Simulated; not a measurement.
An input:

Input:
```yaml
crystal:
  lattice:
    - [2.735357305, 0.0, 0.0]
    - [-1.3676786525, 2.3688889145, 0.0]
    - [0.0, 0.0, 4.3828930213]
  atoms:
    - { symbol: Tc, position: [0.3333333333, 0.6666666667, 0.75] }
    - { symbol: Tc, position: [0.6666666667, 0.3333333333, 0.25] }
kpoints:
  mp_grid: { grid: [17, 17, 9] }
hamiltonian:
  xc: r2scan
  pseudopotentials: { paw: { folder: ./paw }, kind: paw }
scf:
  occupations: { method: gaussian, width: 0.1 }
relax:
  f_tol: 0.01
  max_steps: 60
  cell: { stress_tol: 0.015 }
output: { eigenvalues: true }
```

Question: How many symmetry operations and irreducible k-points will the run report?

Answer: 24 operations, 165 of 2601 k-points.

Question: With a cutoff of 500 eV, how many plane waves at Γ?

Answer: 711.

It took about 30 core-seconds (a rough figure) on shared server cores.

Space group P6_3/mmc (hcp (Mg type)). The r²SCAN relaxation kept the symmetry of its start. The run is not spin-polarised.

Potentials: the earlier of the program's two PAW sets. The files were generated under PBE; for other functionals the program regenerates the frozen cores, and for LDA and PBEsol the local potential too.

The program is a plane-wave DFT code.
